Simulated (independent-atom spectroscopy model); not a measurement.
**X-ray reflectivity of Fe / MgO**

Calculated: specular X-ray reflectivity by Parratt recursion with Névot-Croce roughness and Henke factors; no beam divergence or background; θ is the grazing angle of incidence, not 2θ. Photon energy 8047.8 eV; layers from the top.

```csv
layer,density (g/cm³),thickness (nm),roughness of its top (nm)
Fe,7.71,6.85,0.18
MgO,3.58,substrate,0.57
```

(θ (°), log₁₀ R): (0.100, -0.03), (0.150, -0.05), (0.200, -0.07), (0.250, -0.11), (0.300, -0.28), (0.350, -0.44), (0.400, -0.61), (0.450, -0.81), (0.500, -1.05), (0.550, -1.32), (0.600, -1.64), (0.650, -2.00), (0.700, -2.40), (0.750, -2.71), (0.800, -2.75), (0.850, -2.65), (0.900, -2.58), (0.950, -2.57), (1.000, -2.60), (1.050, -2.68), (1.100, -2.79), (1.150, -2.95), (1.200, -3.14), (1.250, -3.36), (1.300, -3.57), (1.350, -3.70), (1.400, -3.71), (1.450, -3.67), (1.500, -3.61), (1.550, -3.59), (1.600, -3.59), (1.650, -3.63), (1.700, -3.70), (1.750, -3.80), (1.800, -3.92), (1.850, -4.05), (1.900, -4.17), (1.950, -4.27), (2.000, -4.32), (2.050, -4.32), (2.100, -4.32), (2.150, -4.31), (2.200, -4.31), (2.250, -4.34), (2.300, -4.38), (2.350, -4.43), (2.400, -4.51), (2.450, -4.58), (2.500, -4.66), (2.550, -4.73), (2.600, -4.78), (2.650, -4.81), (2.700, -4.83), (2.750, -4.85), (2.800, -4.87), (2.850, -4.89), (2.900, -4.92), (2.950, -4.96), (3.000, -5.01), (3.050, -5.06)

The reflectivity stays below one half from 0.35° on. Away from its ends the grid shows 2 minima deeper than 0.02 in log₁₀ R, and log₁₀ R is -5.1 at 3.05°.
